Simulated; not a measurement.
PbS in space group Cmcm (No. 63; Pb on 4c, S on 4c), DFT-PBE+D3(BJ) with PAW potentials, all energies at zero smearing, with the estimated change up to a 700 eV cutoff added, with one set of potentials and settings (totals compare only within such a set). Cell of 4 atoms (2 Pb, 2 S): -25620.373 eV.

```
element             reference phase  E (eV/atom)
-------  --------------------------  -----------
Pb       Fm-3m, 1 atoms in the cell  -11906.8168
S        Fddd, 32 atoms in the cell    -902.2562
```

Formation energy per atom, worked out: (-25620.373 − 2×(-11906.8168) − 2×(-902.2562))/4 = -0.557 eV/atom (-54 kJ per mol of atoms), at 0 K, without zero-point energy or fitted corrections.

The workflow started from a Materials Project entry (that database holds measured and hypothetical structures alike); the Crystallography Open Database copy checked does not list it. It is not the phase usual at ambient conditions (space group No. 225). The cell was relaxed with PBE+D3(BJ) under the symmetry of its start; of distortions, only those at the zone centre were tested. The references are the lowest solids computed at this level, not always the standard phases. Spin–orbit coupling is left out wherever it is not named.

Potentials: the later of the program's two PAW sets.
